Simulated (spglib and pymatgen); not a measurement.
Space group I4/mcm (No. 140); a = b = 6.5300 Å, c = 11.8708 Å, α = β = γ = 90.00°

```tsv
atom	site	symmetry	x	y	z
Ta	16l	..m	0.3350	0.1650	0.1499
Ta	4c	4/m..	0.0000	0.0000	0.0000
Si	8h	m.2m	0.1296	0.3704	0.0000
Si	4a	422	0.0000	0.0000	0.2500
```

The cell is strained by +2 % along [111]; perpendicular directions and fractional coordinates are kept.

Task: Give the symmetry of the changed crystal and its independent sites.

Result: Monoclinic, point group 2/m (order 4, from 16), Pearson symbol mS32. (No energy is implied.) Sites in one of the equivalent settings:

Space group C2/m (No. 12); a = 9.3049 Å, b = 9.2349 Å, c = 7.5291 Å, α = γ = 90.00°, β = 127.06°

```json
[
 {"atom": "Ta", "site": "8j", "symmetry": "1", "x": "0.1499", "y": "0.1650", "z": "0.2998"},
 {"atom": "Ta", "site": "4i", "symmetry": "m", "x": "0.1851", "y": "0.0000", "z": "0.7002"},
 {"atom": "Ta", "site": "4i", "symmetry": "m", "x": "0.4849", "y": "0.0000", "z": "0.2998"},
 {"atom": "Ta", "site": "4e", "symmetry": "-1", "x": "0.2500", "y": "0.2500", "z": "0.0000"},
 {"atom": "Si", "site": "4i", "symmetry": "m", "x": "0.1296", "y": "0.0000", "z": "0.0000"},
 {"atom": "Si", "site": "4g", "symmetry": "2", "x": "0.0000", "y": "0.3704", "z": "0.0000"},
 {"atom": "Si", "site": "4h", "symmetry": "2", "x": "0.5000", "y": "0.2500", "z": "0.5000"}
]
```

Coordinates from mp-1989 of the Materials Project (computed, not measured). Worked out with spglib and pymatgen to 0.01 Å.
